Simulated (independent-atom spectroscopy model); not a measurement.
**X-ray reflectivity of AlAs / WSe₂ / Fe / Ir / Al₂O₃**

Simulated: specular X-ray reflectivity by Parratt recursion with Névot-Croce roughness and Henke factors; no beam divergence or background; θ is the grazing angle of incidence, not 2θ. Photon energy 6930.3 eV; layers from the top.

```tsv
layer	density (g/cm³)	thickness (nm)	roughness of its top (nm)
AlAs	3.49	2.97	0.25
WSe₂	7.99	7.36	0.27
Fe	7.12	55.8	0.57
Ir	22.01	11.2	0.76
Al₂O₃	3.95	substrate	0.55
```

(θ (°), log₁₀ R): (0.060, -0.01), (0.070, -0.01), (0.080, -0.01), (0.090, -0.01), (0.100, -0.01), (0.110, -0.01), (0.120, -0.01), (0.130, -0.02), (0.140, -0.02), (0.150, -0.02), (0.160, -0.02), (0.170, -0.02), (0.180, -0.02), (0.190, -0.03), (0.200, -0.03), (0.210, -0.03), (0.220, -0.03), (0.230, -0.03), (0.240, -0.04), (0.250, -0.04), (0.260, -0.04), (0.270, -0.04), (0.280, -0.05), (0.290, -0.05), (0.300, -0.05), (0.310, -0.06), (0.320, -0.06), (0.330, -0.07), (0.340, -0.08), (0.350, -0.08), (0.360, -0.09), (0.370, -0.11), (0.380, -0.12), (0.390, -0.15), (0.400, -0.20), (0.410, -0.41), (0.420, -0.34), (0.430, -0.91), (0.440, -0.41), (0.450, -0.40), (0.460, -1.01), (0.470, -0.82), (0.480, -0.36), (0.490, -0.44), (0.500, -0.88), (0.510, -1.11), (0.520, -0.46), (0.530, -0.38), (0.540, -0.51), (0.550, -0.84), (0.560, -0.86), (0.570, -0.52), (0.580, -0.42), (0.590, -0.48), (0.600, -0.66), (0.610, -0.80), (0.620, -0.67), (0.630, -0.53), (0.640, -0.51), (0.650, -0.60)

The reflectivity stays below one half from 0.41° on. Away from its ends the grid shows 6 minima deeper than 0.02 in log₁₀ R, and log₁₀ R is -0.6 at 0.65°.
